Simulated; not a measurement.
TlClO4, DFT, LDA, all-electron LAPW, scalar-relativistic, run on 2 threads of Intel(R) Xeon(R) 6975P-C (Granite Rapids) on a shared host.

The cell is a database entry far from equilibrium at this level of theory, probably a faulty or high-pressure entry; it serves as a test geometry alone. It is an old determination, and later ones may differ.

Command: `dft run input.yaml --threads 2 --pin off --max-ram 5120MiB --backend cpu --events-out ev --progress --plain --runs-dir out`

```yaml
crystal:
  lattice:
    - [0.0, 3.805, 3.805]
    - [3.805, 0.0, 3.805]
    - [3.805, 3.805, 0.0]
  atoms:
    - { symbol: Tl, position: [0.5, 0.5, 0.5] }
    - { symbol: Cl, position: [0.0, 0.0, 0.0] }
    - { symbol: O, position: [0.127, 0.127, 0.127] }
    - { symbol: O, position: [0.619, 0.127, 0.127] }
    - { symbol: O, position: [0.127, 0.127, 0.619] }
    - { symbol: O, position: [0.127, 0.619, 0.127] }
kpoints:
  mp_grid: { grid: [5, 5, 5] }
  band_path:
    path:
      - [0.0, 0.0, 0.0]
      - [-0.5, -0.5, 0.0]
      - [-0.375, -0.375, 0.25]
      - [-0.375, 0.0, 0.375]
      - [0.0, 0.0, 0.0]
      - [0.0, 0.0, 0.5]
      - [-0.5, -0.25, 0.25]
      - [-0.5, -0.5, 0.0]
    npoints: 14
scf:
  occupations: { method: fermi_dirac, width: 0.01 }
hamiltonian:
  xc: lda
  pseudopotentials: { kind: all_electron, lapw: { basis_error: 0.0005 } }
output:
  forces: true
  stress: true
  eigenvalues: true
  populations: true
  dos: { projected: true, de: 0.2, e_range: [-14, 8] }
```

Task: How large is the problem that the program sets up?

Result: 10 irreducible k-points, 3119 plane waves at Γ, 59 bands.

Task: Estimate the wall time and the peak memory.

Result: 76 s of wall time for 10 SCF iterations, with a peak of 0.74 GiB. Times on shared machines scatter by tens of per cent.

Task: And the same cell and mesh by PAW (frozen-core files), asked for forces, stress, eigenvalues, efg, populations, bader, dos, write_density, write_potential, elf and the same band path, on the same hardware?

Result: 25 s, peak memory 0.51 GiB.

Task: And the same cell and mesh by all-electron PAW (datasets made for this crystal), asked for forces, stress, eigenvalues, efg and the same band path, on the same hardware?

Result: 34 s, peak memory 1.4 GiB.
